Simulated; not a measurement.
Here is the system:

IrOs3 (Cu3Au type, Pm-3m), a = 3.8336 Å, b = 3.8336 Å, c = 3.8336 Å, α = 90.00°, β = 90.00°, γ = 90.00°.

This is the r²SCAN-relaxed structure.

Task: All from r²SCAN (plane waves, PAW), unless another level is named. Give the Hill bulk and shear moduli.

Result: 412 and 282 GPa.

Task: What about the elastic constants (relaxed ions, GPa)?

Result: C11 = 695, C12 = 270, C44 = 341.

The start of the workflow was typed in or built on a structure type; neither database checked (COD, Materials Project) lists it. Its standing as an ambient phase is unchecked. Symmetry was held in the r²SCAN relaxation; whether a distortion lowers the energy is not shown. No spin polarisation was allowed. As this level gives no gap, shear constants depend on the k-mesh and smearing (Fermi–Dirac, 0.1 eV here). Scalar-relativistic: spin–orbit coupling is off unless named, which matters more the heavier the elements.

Potentials: the earlier of the program's two PAW sets. The files were generated under PBE; for other functionals the program regenerates the frozen cores, and for LDA and PBEsol the local potential too.
